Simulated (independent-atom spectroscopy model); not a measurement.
Cs₂InAgBr₆: electron backscattering and penetration

Material: Cs₂InAgBr₆, density 4.547 g/cm³ (from a DFT-relaxed cell). Monte Carlo simulation with 6000 electron tracks, free-atom Dirac elastic cross sections and the Joy-Luo stopping power; no straggling, secondaries or channelling.

Input settings:

```yaml
task: "sem"
elements: ["Cs", "In", "Ag", "Br"]
counts: [2, 1, 1, 6]
density: 4.547   # g/cm^3
beam_energy: [10, 15, 30]   # keV
tilt: 70   # deg
```

Beam tilt 70° from the normal.

```csv
beam (keV),backscatter coefficient,mean exit energy / beam energy,depth holding 99 % of tracks (nm),median deposition depth (nm),radius holding 90 % of exits (nm)
10,0.62,0.83,590,150,340
15,0.63,0.83,1200,290,650
30,0.63,0.84,3600,940,2000
```

Run: 1.1 s of CPU time on 1 thread of Intel(R) Xeon(R) Processor @ 2.60GHz (shared host), peak memory 0.87 GiB.
